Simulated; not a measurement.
A geometry of NiCl$_{2}$ away from equilibrium: step 12 of the relaxation of a relaxed NiCl2 cell, doubled along one cell vector, shaken by Gaussian noise of σ = 0.08 Å a coordinate. These are PBEsol (plane waves to 420 eV, PAW, scalar-relativistic) values and carry that method's errors. Γ-centred k-mesh 7×7×4 on the run's cell (coarser than for final values), Fermi–Dirac smearing 0.05 eV.

```yaml
crystal:
  lattice:
    - [-0.97462, 3.48817, 3.48775]
    - [2.51295, 0.00000, 2.51313]
    - [5.02531, 5.02651, 0.00058]
  atoms:
    - { symbol: Cl, position: [0.74979, 0.74268, 0.38597] }
    - { symbol: Cl, position: [0.74978, 0.74268, 0.88597] }
    - { symbol: Cl, position: [0.24759, 0.24347, 0.13629] }
    - { symbol: Cl, position: [0.24758, 0.24349, 0.63628] }
    - { symbol: Ni, position: [0.99868, 0.99308, 0.01112] }
    - { symbol: Ni, position: [0.99869, 0.99308, 0.51112] }
```
Spin-polarised start, with parallel moments on Ni.

### Question
Which atoms carry the largest force, and which way does it point?

### Answer
0.01 eV/Å, on Cl2, Cl3 (atoms numbered as listed); on Cl3 its components are (0.00, 0.00, 0.00).

### Question
What is the pressure?

### Answer
+4.8 GPa, compression positive.

### Question
How far above the relaxed end point is this geometry?

### Answer
0.13 eV/atom; the path ends in R-3m (No. 166).

Spin state reached: ferromagnetic (net 0.67 μB/atom), from parallel starting moments; other spin orders were not run from this start. The d or f electrons are treated with no Hubbard U. Without a van der Waals term the distances between weakly bound units are poorly fixed.

Of the parent cell (Fm-3m (No. 225)): it is a generated cell of NiCl2: the first start was made by placing the elements on the sites of a structure type, and the end was not matched to a known phase here, so it may be hypothetical.

The first start was generated by placing the elements on the sites of a structure type. A measured structure of NiCl2 has the same space group, R-3m (No. 166); the sites were not compared with it.
